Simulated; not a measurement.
The relaxed structure here is a generated cell of ZnRh: the first start was made by placing the elements on the sites of a structure type, and the end was not matched to a known phase here, so it may be hypothetical.

One stationary structure of ZnRh. Calculation: PBEsol (plane waves to 420 eV, PAW, scalar-relativistic).

```
CELL_PARAMETERS angstrom
      6.17262     0.00000     0.00000
      0.00000     2.73587     0.00000
     -0.31828     0.00000     6.37755
ATOMIC_POSITIONS crystal
  Zn 0.67540 0.25000 0.59215
  Zn 0.58800 0.25000 0.16037
  Zn 0.41200 0.75000 0.83963
  Zn 0.32460 0.75000 0.40785
  Rh 0.09644 0.25000 0.66261
  Rh 0.16535 0.25000 0.08551
  Rh 0.83465 0.75000 0.91449
  Rh 0.90356 0.75000 0.33739
```

Problem. Determine the symmetry and give the standard cell with its independent sites.

Solution. Space group P2₁/m (No. 11); a = 6.173 Å, b = 2.736 Å, c = 6.385 Å, α = γ = 90.00°, β = 92.86°

| atom | site | symmetry | x | y | z |
|---|---|---|---|---|---|
| Zn | 2e | m | 0.3246 | 0.7500 | 0.4079 |
| Zn | 2e | m | 0.5880 | 0.2500 | 0.1604 |
| Rh | 2e | m | 0.0964 | 0.2500 | 0.6626 |
| Rh | 2e | m | 0.1653 | 0.2500 | 0.0855 |

Problem. Give the shortest distances between elements (the closest pairs, up to four, under 3.6 Å).

Solution. Rh–Zn 2.59 Å; Rh–Rh 2.65 Å; Zn–Zn 2.65 Å.

The volume per atom is 13.46 Å³. The band gap is zero (metallic) and the density of states at the Fermi level is about 0.93 states/eV/atom (0.05 eV Fermi–Dirac broadening, 8×17×8 k-mesh).

No spin polarisation in the result.

The run could not lose the symmetry of its start: the end is stationary, and may be a saddle point rather than a minimum.

It was reached from a disturbed copy of a P4/nmm (No. 129) cell (AFLOW prototype AB_tP4_129_c_c (B11, as in TiCu)), against which it lies -0.04 eV/atom.
